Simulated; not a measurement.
LaOF:
```xyz
6
Lattice="4.0401 0.0000 0.0000 0.0000 4.0401 0.0000 0.0000 0.0000 5.7779" Properties=species:S:1:pos:R:3 pbc="T T T"
La     2.0200     0.0000     4.1376
La     0.0000     2.0200     1.6404
O      0.0000     0.0000     2.8890
O      2.0200     2.0200     2.8890
F      2.0200     2.0200     0.0000
F      0.0000     0.0000     0.0000
```

Relaxed with PBEsol. Special points in fractions of this cell's reciprocal vectors: Γ (0.000, 0.000, 0.000); X (0.000, 0.500, 0.000); M (0.500, 0.500, 0.000); Z (0.000, 0.000, 0.500); R (0.000, 0.500, 0.500); A (0.500, 0.500, 0.500).

**Question.** List the band energies nearest the valence-band maximum at these points for PBEsol with spin–orbit coupling (plane waves, PAW).

**Answer.** In eV from the valence-band maximum; about four levels below and three above (degenerate sets whole), none deeper than 8.9 eV; points with the same levels are listed once.

```
k                    below                above
-  -----------------------  -------------------
Γ  -0.42 -0.42 -0.36 -0.36  4.92 4.92 5.04 5.04
X  -0.44 -0.44 -0.44 -0.44  4.91 4.91 4.91 4.91
M  -0.33 -0.33 -0.33 -0.33  4.78 4.78 4.78 4.78
Z  -0.28 -0.28 -0.20 -0.20  5.03 5.03 5.16 5.16
R  -0.60 -0.60 -0.60 -0.60  4.98 4.98 4.98 4.98
A  -0.36 -0.36 -0.36 -0.36  4.62 4.62 4.62 4.62
```

Space group P4/nmm. The first step of the workflow began from a Materials Project structure, measured or hypothetical; the Crystallography Open Database copy checked does not list it. COD files the formula under space group No. 166, so this cell is another polymorph or a model. Its standing as an ambient phase is unchecked. The cell was relaxed with PBEsol under the symmetry of its start; its stability against distortions is not shown here.

Potentials: the later of the program's two PAW sets.
